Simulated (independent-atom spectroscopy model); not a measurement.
**Electron backscattering and penetration of Sr₄TlFe₂O₉**

Material: Sr₄TlFe₂O₉, density 5.933 g/cm³ (from a DFT-relaxed cell). Monte Carlo simulation with 6000 electron tracks, free-atom Dirac elastic cross sections and the Joy-Luo stopping power; no straggling, secondaries or channelling.

Input settings:

```yaml
task: "sem"
elements: ["Sr", "Tl", "Fe", "O"]
counts: [4, 1, 2, 9]
density: 5.933   # g/cm^3
beam_energy: [10, 20, 30]   # keV
tilt: 70   # deg
```

Beam tilt 70° from the normal.

```
beam (keV)  backscatter coefficient  mean exit energy / beam energy  depth holding 99 % of tracks (nm)  median deposition depth (nm)  radius holding 90 % of exits (nm)
        10                     0.58                            0.80                                450                           110                                270
        20                     0.61                            0.83                               1400                           340                                800
        30                     0.61                            0.83                               2700                           690                               1500
```

Run: 0.98 s of CPU time on 1 thread of Intel(R) Xeon(R) Processor @ 2.60GHz (shared host), peak memory 0.87 GiB.
